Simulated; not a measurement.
According to the unnamed program at the r²SCAN level (PAW), B6P in the trigonal phase (R-3m; B on 18h, B on 18h, P on 6c) relaxes to a = 5.980 Å, c = 11.830 Å. Its formation energy from the elements is -0.33 eV/atom, with no fitted shifts.

The Kohn–Sham gap is 2.67 eV (indirect). The valence maximum lies at T and the conduction minimum at L (3 equivalent valleys). The screened hybrid HSE06 puts the gap at 3.22 eV. The electron mass is 0.19, 0.52, 1.0 mₑ (principal values). The hole mass is 0.32, 1.0, 1.0 mₑ (principal values).

An equation-of-state fit gives a bulk modulus of 2060 kbar. Bader charges are B +0.13, P -0.79 e.

The workflow started from a Materials Project entry (that database holds measured and hypothetical structures alike); the Crystallography Open Database copy checked does not list it. Whether it is the stable phase at ambient conditions was not checked. The r²SCAN relaxation kept the symmetry of its start; whether a distortion lowers the energy is not shown. The references are the lowest solids computed at this level, not always the standard phases.

Potentials: the later of the program's two PAW sets.
